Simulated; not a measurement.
# MnO, one geometry under several settings

Structure: MnO in a typed cell, space group C2/m, 4 atoms, 10.98 Å³ an atom.

```
CELL_PARAMETERS angstrom
4.44500 2.22250 2.22250
2.22250 4.44500 2.22250
2.22250 2.22250 4.44500
ATOMIC_POSITIONS crystal
Mn 0.00000 0.00000 0.00000
Mn 0.50000 0.50000 0.50000
O 0.23163 0.23163 0.28674
O 0.76837 0.76837 0.71326
```

Method: PBE, scalar-relativistic, point nuclei, basis target 0.25 meV an atom; all-electron full-potential LAPW. Sampling: 4×4×4 Γ-centred k-points, fixed occupations. Collinear spin, started from 5, -5, 0, 0 μB on the atoms as listed. Zone sampling is far from converged. The magnetic state is the lowest met from this start; another order may lie lower. Atoms are numbered as listed.

(1) Predict forces, stress and pressure. Where do the moments end?

(2) Against the first run, what changes with Dirac core shells (Mn 2p) and a basis target of 0.025 meV?

Answers

(1) 
```
atom  Fx (eV/Å)  Fy (eV/Å)  Fz (eV/Å)
 Mn1      0.000      0.000      0.000
 Mn2      0.000      0.000      0.000
  O3      0.047      0.047     -0.099
  O4     -0.047     -0.047      0.099
```

Pressure -0.12 GPa; stress xx yy zz yz xz xy (GPa, compression positive): -0.16 -0.16 -0.05 -1.74 -1.74 -1.64.

Absolute spin moment 9.06 μB a cell, net 0.00; in the spheres Mn1 4.27, Mn2 -4.27.

(2) The pressure stays at -0.12 GPa, and the forces stay within 0.001 eV/Å. Absolute spin moment 9.06 μB a cell, net 0.00; in the spheres Mn1 4.27, Mn2 -4.27.

Cost: of two timed runs behind this (PBE single point; inputs of 4 atoms), the shorter took 36 s of wall time and the longer 3.3 min, on one thread (processor not recorded). Launch command: `dft run in.yaml --backend cpu --pin off --plain --threads 1 --events-out e.ndjson --runs-dir o`. The hosts were shared, so the times are rough. The program was a development build.
